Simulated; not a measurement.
**Calculated coordination and ⁸⁷Sr quadrupole coupling for Sr2LaNbO6**

Cell: a Materials Project structure (computed, not necessarily an observed phase), atoms as given.

Space group Pn-3:1 (No. 201); a = 8.5682 Å.

```csv
site,Wyckoff,site symmetry,x,y,z
Sr1,2a,23.,0.5000,0.5000,0.5000
Sr3,6d,222..,0.0000,0.0000,0.5000
La,4c,.-3.,0.7500,0.7500,0.7500
Nb,4b,.-3.,0.2500,0.2500,0.2500
O,24h,1,0.2117,0.2979,0.4786
```

One atom of each set is listed.

Level of theory: DFT, PBE, plane waves and PAW, scalar-relativistic, 420 eV cutoff, Γ-centred 3×3×3 k-points, Fermi–Dirac smearing 0.02 eV.

Q(⁸⁷Sr) = 305.0 mb.

Task: Order the Sr environments from the weakest to the strongest quadrupole coupling.
A. Sr3: 4 O at 2.51 Å; also 4 O at 3.14 Å
B. Sr1: 12 O at 3.02 Å

Result: B (0 MHz, η = –), A (106 MHz, η = 0.06).

Sr1 sits on a cubic site, where every gradient vanishes.

The largest force is 0.3 eV/Å, so the atoms aren't at the calculated equilibrium and relaxing them would move these values. Without spin–orbit coupling (the program notes it for Sr) the gradients can shift by some per cent, and by up to a factor of two, as the program warns.

Time and hardware: a run of the calculation behind this (40 atoms in its input) needed 82 s of wall time on one thread of Arm Neoverse V1. Launch command: `dft run input.yaml --threads 1 --pin off --max-ram 2560MiB --backend cpu --events-out ev --progress --plain --runs-dir out`. The host was shared, so the time is rough. The program was a development build.
